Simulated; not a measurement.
## Rb2ThF6, settings compared

The command:

```bash
dft run input.yaml --threads 1 --pin off --max-ram 2560MiB --backend cpu --events-out ev --progress --plain --runs-dir out
```

input.yaml:

```yaml
crystal:
  lattice:
    - [3.441675, 5.961152, 0.0]
    - [-3.441675, 5.961152, 0.0]
    - [0.0, 0.0, 3.848647]
  atoms:
    - { symbol: F, position: [0.22, 0.78, 0.5] }
    - { symbol: F, position: [0.78, 0.0, 0.5] }
    - { symbol: F, position: [0.0, 0.22, 0.5] }
    - { symbol: Rb, position: [0.3333, 0.3334, 0.5] }
    - { symbol: Rb, position: [0.6667, 0.6666, 0.5] }
    - { symbol: F, position: [0.64, 0.36, 0.0] }
    - { symbol: F, position: [0.36, 0.0, 0.0] }
    - { symbol: F, position: [0.0, 0.64, 0.0] }
    - { symbol: Th, position: [0.0, 0.0, 0.0] }
  symmetry: { tolerance: 0.0003 }
kpoints:
  mp_grid: { grid: [3, 3, 5], shift: [0, 0, 0] }
magnetization:
  spin_polarized: false
scf:
  occupations: { method: gaussian, width: 0.012 }
hamiltonian:
  pseudopotentials: { kind: paw }
  xc: r2scan
basis:
  ecutwfc: 500
output:
  forces: true
  stress: true
  eigenvalues: true
```

Origin of the cell: a database entry, scaled a little.

Output of this run (shortened):

```
SCF iter   1: F=—  HF=-24676.027969 eV  Δρ=1.08e-2  dr2=2.34e-1  dr2_τ=2.00e-1
SCF iter   2: F=—  HF=-24676.133310 eV  Δρ=4.68e-3  dr2=1.88e-2  dr2_τ=5.04e-3  defer=17
SCF iter   3: F=—  HF=-24676.130322 eV  Δρ=1.75e-3  dr2=3.80e-3  dr2_τ=4.66e-4  defer=8
SCF iter   4: F=—  HF=-24676.129681 eV  Δρ=4.02e-4  dr2=1.27e-4  dr2_τ=1.85e-5  defer=8
SCF iter   5: F=—  HF=-24676.129721 eV  Δρ=1.94e-4  dr2=3.86e-5  dr2_τ=4.05e-6  defer=8
SCF iter   6: F=—  HF=-24676.129626 eV  Δρ=3.98e-5  dr2=2.22e-6  dr2_τ=2.45e-7  defer=8
SCF iter   7: F=—  HF=-24676.129627 eV  Δρ=1.91e-5  dr2=5.93e-7  dr2_τ=3.28e-8  defer=8
SCF iter   8: F=-24676.129627 eV  HF=-24676.129627 eV  Δρ=2.86e-6  dr2=1.39e-8  dr2_τ=5.85e-10
SCF 1 converged in 8 iterations: F = -24676.129627 eV  dr2 = 1.39e-8
SCF converged after 8 iterations
Free energy (F): -24676.129627 eV
Harris-Foulkes:  -24676.129627 eV  (|F-HF|=4.55e-9)
Internal energy: -24676.129627 eV  (E = F + TS)
E sigma→0 (E₀):  -24676.129627 eV
Fermi energy:    5.940555 eV
--- Per-component energies (eV) ---
  E_band       = -420.074948
  E_kinetic    = 1859.104913
  E_local      = -5193.962011  (includes V_loc(G=0)·N_el)
  E_nonlocal   = 933.116521
  E_hartree    = 1817.093946
  E_xc         = -1102.079070
  E_vxc        = -1200.361215  (∫ρ·V_xc dr)
  E_paw        = -18559.486860  (= ΣΔE_a)
  E_vpaw       = -530.202059  (= ΣTr[D̂ρ^β])
  E_aug_tail   = 0.005923  (compensation charges beyond the density's cutoff)
  E_vtau       = 78.030365  (kinetic-family band-sum trace: ∫τ·v_τ [+ j·A + Jᵃ·Aᵃ] dr)
  E_ewald      = -4429.588584
  E_core_change = -0.334405  (= ΣΔE_core)
  E_smearing   = -0.000000  (= −TS)
  Σ components = -24676.129627   (vs F -24676.129627, Δ=0.00e0)
--- Forces (eV/Å), atoms counted from 1 ---
  atom   1  F     -0.494375     0.000000     0.000000
  atom   2  F      0.247188     0.428142     0.000000
[… 2 lines left out …]
  atom   5  Rb     0.000000     0.000000     0.000000
  atom   6  F      1.349871     0.000000    -0.000000
  atom   7  F     -0.674936    -1.169023    -0.000000
  atom   8  F     -0.674936     1.169023     0.000000
  atom   9  Th     0.000000     0.000000    -0.000000
  max |Σ_I F_I| component: 1.10e-16 eV/Å
--- Stress (GPa, compression-positive) ---
       -5.260382      -0.000000       0.000000
        0.000000      -5.260382      -0.000000
        0.000000      -0.000000      -3.709180
  P = ⅓ Tr σ = -4.7433 GPa (-47.433 kbar)
```

The same input was run again with these changes:

1. `hamiltonian.xc` r2scan → pbesol
2. `basis.ecutwfc` 500 → "500 eV"
3. `kpoints.mp_grid.grid` [3, 3, 5] → [4, 4, 8]; `hamiltonian.xc` r2scan → pbesol; `scf.convergence.dr2_threshold` default → 1.0e-08
4. `hamiltonian.dispersion` default → d4

```
 run        end  SCF iterations  P (GPa)  max force component (eV/Å)  moment (μB)  ΔE(σ→0) (meV/atom)
base  converged               8    -4.74                       1.350            –                   0
   1  converged               8    -5.66                       1.416            –                   –
   2  converged               8    -4.74                       1.350            –                0.00
   3  converged               8    -5.66                       1.416            –                   –
   4  converged               8    -5.12                       1.349            –                   –
```

Energies are compared only where functional, datasets, charge and starting cell are the same.

Caveats of the base run: no spin-orbit coupling, though heavy elements are present.

The base run ran for 15 s on 1 thread of Intel(R) Xeon(R) Platinum 8259CL CPU @ 2.50GHz (Skylake/Cascade Lake) (shared host), peak memory 0.77 GiB, from the program's own first density.
